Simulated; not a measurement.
A run. Input:

Input:
```yaml
crystal:
  lattice:
    - [-1.8806748705, 1.8806748705, 4.3659879293]
    - [1.8806748705, -1.8806748705, 4.3659879293]
    - [1.8806748705, 1.8806748705, -4.3659879293]
  atoms:
    - { symbol: Ti, position: [0.0, 0.0, 0.0] }
    - { symbol: Ga, position: [0.75, 0.25, 0.5] }
    - { symbol: Ga, position: [0.25, 0.75, 0.5] }
    - { symbol: Ga, position: [0.5, 0.5, 0.0] }
kpoints:
  mp_grid: { grid: [15, 15, 15] }
hamiltonian:
  xc: r2scan
  pseudopotentials: { kind: paw }
scf:
  occupations: { method: gaussian, width: 0.1 }
relax:
  f_tol: 0.01
  max_steps: 60
  cell: { stress_tol: 0.015 }
output: { eigenvalues: true }
```

Output (shortened):

```
Pseudopotential: Ti, paw, valence charge 12
Pseudopotential: Ga, paw, valence charge 13
Functional definition: r2SCAN
Crystal: 4 atoms, lattice volume = 61.769 Å³
Basis set: ecut = 500 eV, 1603 PW (Γ), exchange–correlation on 160×160×160 points (64 copies of the dense FFT grid, shifted against one another)
Bands: 31, of which v1, the nominal top of the filled ones, is band 26 counted from 1 (25 counted from 0)
Symmetry: 16 space group operations
Space group: I4/mmm (ITA 139), of the structure as read, at distance tolerance 4.0e-5 Å
k-points: 288 of 3375
SCF iter   1: F=—  HF=-13876.770177 eV  |F-HF|=—  |Δ(HF+E_count)|=         —  Δρ=1.95e-2  dr2=3.13e-1  dr2_τ=1.71e-2  ethr=1.77e-3  ⟨swp⟩=5.3  Hψ=33552  notcnv=0
preconditioner: auto → Kerker (q_TF=auto, 2.643 Å⁻¹)
SCF iter   2: F=—  HF=-13876.784697 eV  |F-HF|=—  |Δ(HF+E_count)|=   1.45e-2  Δρ=5.61e-3  dr2=1.30e-2  dr2_τ=6.07e-3  ethr=6.13e-4  ⟨swp⟩=2.3  Hψ=19482  notcnv=0  defer=332
SCF iter   3: F=—  HF=-13876.784662 eV  |F-HF|=—  |Δ(HF+E_count)|=   3.54e-5  Δρ=3.37e-3  dr2=3.12e-3  dr2_τ=1.44e-4  ethr=2.55e-5  ⟨swp⟩=2.0  Hψ=16853  notcnv=0  defer=332
SCF iter   4: F=—  HF=-13876.785495 eV  |F-HF|=—  |Δ(HF+E_count)|=   8.33e-4  Δρ=4.96e-4  dr2=8.91e-5  dr2_τ=5.96e-6  ethr=6.13e-6  ⟨swp⟩=2.0  Hψ=16770  notcnv=0  defer=332
SCF iter   5: F=—  HF=-13876.785532 eV  |F-HF|=—  |Δ(HF+E_count)|=   3.72e-5  Δρ=2.35e-4  dr2=3.21e-5  dr2_τ=1.14e-6  ethr=1.75e-7  ⟨swp⟩=2.0  Hψ=14861  notcnv=0  defer=332
SCF iter   6: F=—  HF=-13876.785546 eV  |F-HF|=—  |Δ(HF+E_count)|=   1.46e-5  Δρ=1.17e-4  dr2=8.95e-6  dr2_τ=1.82e-7  ethr=6.30e-8  ⟨swp⟩=2.0  Hψ=14765  notcnv=0  defer=332
SCF iter   7: F=—  HF=-13876.785553 eV  |F-HF|=—  |Δ(HF+E_count)|=   6.09e-6  Δρ=2.48e-5  dr2=4.25e-7  dr2_τ=7.89e-9  ethr=1.75e-8  ⟨swp⟩=2.6  Hψ=15403  notcnv=0  defer=332
SCF iter   8: F=—  HF=-13876.785553 eV  |F-HF|=—  |Δ(HF+E_count)|=   4.00e-7  Δρ=1.31e-5  dr2=1.07e-7  dr2_τ=1.32e-9  ethr=1.96e-10  ⟨swp⟩=8.5  Hψ=40365  notcnv=0
SCF iter   9: F=-13876.785553 eV  HF=-13876.785553 eV  |F-HF|=1.40e-8  |Δ(HF+E_count)|=   4.67e-8  Δρ=5.04e-6  dr2=1.82e-8  dr2_τ=4.86e-10  ethr=1.96e-10  ⟨swp⟩=4.1  Hψ=30829  notcnv=0
SCF 1 converged in 9 iterations: F = -13876.785553 eV  dr2 = 1.82e-8
relax step   1: F+E_penalty+E_count = -13876.78555291 eV  Δ(F+E_penalty+E_count) = +0.000e0 eV  max|allowed force component| = 1.561e-17 eV/Å  Δτ_max = 0.0000 Å  P = -0.003 GPa  Ω = 61.769 Å³  (9 SCF iters, dr2 threshold 1.00e-7 eV, accepted)
Crystal: 4 atoms, lattice volume = 61.769 Å³
iter 1 solved again at ethr=2.00e-9 eV; its pass at ethr=3.10e-3 eV (dr2=1.02e-6 eV) is discarded
SCF iter   1: F=—  HF=-13876.785553 eV  |F-HF|=—  |Δ(HF+E_count)|=         —  Δρ=5.04e-6  dr2=1.83e-8  dr2_τ=4.80e-10  ethr=2.00e-9  ⟨swp⟩=3.2  Hψ=59594  notcnv=0
preconditioner: auto → Kerker (q_TF=auto, 2.643 Å⁻¹)
SCF iter   2: F=—  HF=-13876.785553 eV  |F-HF|=—  |Δ(HF+E_count)|=   8.13e-9  Δρ=3.76e-6  dr2=1.07e-8  dr2_τ=1.83e-10  ethr=3.58e-11  ⟨swp⟩=2.8  Hψ=15181  notcnv=0
SCF iter   3: F=—  HF=-13876.785553 eV  |F-HF|=—  |Δ(HF+E_count)|=   1.17e-8  Δρ=2.04e-6  dr2=2.41e-9  dr2_τ=2.54e-11  ethr=2.09e-11  ⟨swp⟩=2.0  Hψ=15113  notcnv=0
SCF iter   4: F=—  HF=-13876.785553 eV  |F-HF|=—  |Δ(HF+E_count)|=  9.44e-10  Δρ=5.86e-7  dr2=1.33e-10  dr2_τ=6.00e-12  ethr=4.73e-12  ⟨swp⟩=2.0  Hψ=15112  notcnv=0
SCF iter   5: F=—  HF=-13876.785553 eV  |F-HF|=—  |Δ(HF+E_count)|=  1.46e-10  Δρ=2.48e-7  dr2=3.68e-11  dr2_τ=3.09e-12  ethr=1.00e-12  ⟨swp⟩=2.2  Hψ=11844  notcnv=0
SCF iter   6: F=—  HF=-13876.785553 eV  |F-HF|=—  |Δ(HF+E_count)|=  7.28e-12  Δρ=1.14e-7  dr2=8.73e-12  dr2_τ=2.17e-13  ethr=1.00e-12  ⟨swp⟩=1.1  Hψ=8967  notcnv=0
SCF iter   7: F=-13876.785553 eV  HF=-13876.785553 eV  |F-HF|=3.64e-12  |Δ(HF+E_count)|=  3.64e-12  Δρ=2.71e-8  dr2=5.04e-13  dr2_τ=1.39e-14  ethr=1.00e-12  ⟨swp⟩=4.5  Hψ=33274  notcnv=0
SCF 2 converged in 7 iterations: F = -13876.785553 eV  dr2 = 5.04e-13
relax step   2: F+E_penalty+E_count = -13876.78555292 eV  Δ(F+E_penalty+E_count) = -7.578e-9 eV  max|allowed force component| = 3.123e-17 eV/Å  Δτ_max = 0.0000 Å  P = -0.003 GPa  Ω = 61.769 Å³  stress off target by 3.33e-3 GPa  SCF on the basis re-selected at …
basis re-selected at this cell: Δ(F+E_penalty+E_count) = -7.578e-9 eV, ΔP =  0.000 GPa vs the last step
the relaxation is at rest under the 16 symmetry operations that the run kept from its start: a minimum is not shown …
SCF converged after 7 iterations
Free energy (F): -13876.785553 eV
Harris-Foulkes:  -13876.785553 eV  (|F-HF|=3.64e-12)
Internal energy: -13876.779299 eV  (E = F + TS)
E sigma→0 (E₀):  -13876.782426 eV
Entropy (-TS):   -0.006254 eV (-1.564 meV/atom)
Fermi energy:    13.002659 eV
--- Per-component energies (eV) ---
  E_band       = -172.295073
  E_kinetic    = 621.730785
  E_local      = -5674.444620  (includes V_loc(G=0)·N_el)
  E_nonlocal   = 1283.914581
  E_hartree    = 2669.567004
  E_xc         = -283.372879
  E_vxc        = -316.873692  (∫ρ·V_xc dr)
  E_paw        = -7062.688452  (= ΣΔE_a)
  E_vpaw       = -1444.985250  (= ΣTr[D̂ρ^β])
  E_aug_tail   = -0.000025  (compensation charges beyond the density's cutoff)
  E_vtau       = 19.229129  (kinetic-family band-sum trace: ∫τ·v_τ [+ j·A + Jᵃ·Aᵃ] dr)
  E_ewald      = -5429.273026
  E_core_change = -2.212667  (= ΣΔE_core)
  E_smearing   = -0.006254  (= −TS)
  E_closure    =  0.000000  (closes the sum)
  Σ components = -13876.785553   (vs F -13876.785553, Δ=0.00e0)
  [band-id]    e_kinetic+e_local+e_nonlocal+2·e_hartree+e_vxc+e_vpaw+e_augmentation_tail+e_vtau = -172.295084   (vs E_band -172.295073, Δ=-1.16e-5)
--- Forces (eV/Å), atoms counted from 1 ---
  atom   1  Ti     0.00000000     0.00000000     0.00000000
  atom   2  Ga     0.00000000     0.00000000     0.00000000
  atom   3  Ga     0.00000000     0.00000000     0.00000000
  atom   4  Ga     0.00000000     0.00000000     0.00000000
  max |Σ_I F_I| component: 1.39e-17 eV/Å
--- Stress (GPa, compression-positive) ---
       -0.003328       0.000000       0.000000
        0.000000      -0.003328       0.000000
        0.000000       0.000000      -0.003196
  P = ⅓ Tr σ = -0.0033 GPa (-0.033 kbar)
--- Band table (eV; the first three rows and the last of 288) ---
  k-point 0: bands = ["-46.1712", "-21.4216", "-21.4216", "-21.3537", "-2.6140", "-2.4782", "-2.4391", "-2.2920", "-2.2920", "-2.2475", "-2.2475", "-2.1877", "-2.1720", "-2.1720", "-2.0371", "-2.0073", "-2.0073", "-1.9847", "-1.8199", "0.9718", "8.8505", …
  k-point 1: bands = ["-46.1710", "-21.4234", "-21.4229", "-21.3535", "-2.6003", "-2.4660", "-2.4287", "-2.2993", "-2.2837", "-2.2493", "-2.2480", "-2.1814", "-2.1685", "-2.1674", "-2.0449", "-2.0187", "-2.0054", "-1.9922", "-1.8382", "1.0748", "8.9227", …
  k-point 2: bands = ["-46.1706", "-21.4281", "-21.4265", "-21.3528", "-2.5667", "-2.4317", "-2.3968", "-2.3162", "-2.2611", "-2.2547", "-2.2500", "-2.1627", "-2.1606", "-2.1566", "-2.0640", "-2.0499", "-2.0134", "-2.0120", "-1.8808", "1.3838", "9.1153", …
  k-point 287: bands = ["-46.1710", "-21.4232", "-21.4216", "-21.3568", "-2.5935", "-2.5379", "-2.4525", "-2.4523", "-2.3634", "-2.3006", "-2.1851", "-2.1651", "-2.0737", "-2.0719", "-2.0170", "-2.0098", "-1.9881", "-1.9382", "-1.8302", "2.6397", "3.8967", …
--- Relaxed structure (1 steps of the walk, 1 accepted, 1 SCFs on fresh bases) ---
  F+E_penalty+E_count = -13876.78555292 eV   max|allowed force component| = 3.123e-17 eV/Å   (the final SCF, on the basis selected at the relaxed cell)
  cell:  # Å, volume = 61.7689 Å³
    - [-1.8806748705, 1.8806748705, 4.3659879293]
    - [1.8806748705, -1.8806748705, 4.3659879293]
    - [1.8806748705, 1.8806748705, -4.3659879293]
  atoms:
    - { symbol: Ti, position: [0.0, 0.0, 0.0] }
    - { symbol: Ga, position: [0.75, 0.25, 0.5] }
    - { symbol: Ga, position: [0.25, 0.75, 0.5] }
    - { symbol: Ga, position: [0.5, 0.5, 0.0] }
```

Cost: roughly 4 core-minutes on shared cores.

The first step of the workflow began from a Materials Project structure, measured or hypothetical; the Crystallography Open Database files this formula in space group No. 139, but the cells were not matched. Its standing as an ambient phase is unchecked. The cell was relaxed with r²SCAN under the symmetry of its start; whether a distortion lowers the energy is not shown. The run is not spin-polarised. Spin–orbit coupling is left out wherever it is not named.

Potentials: the later of the program's two PAW sets.

The program is a plane-wave DFT code.
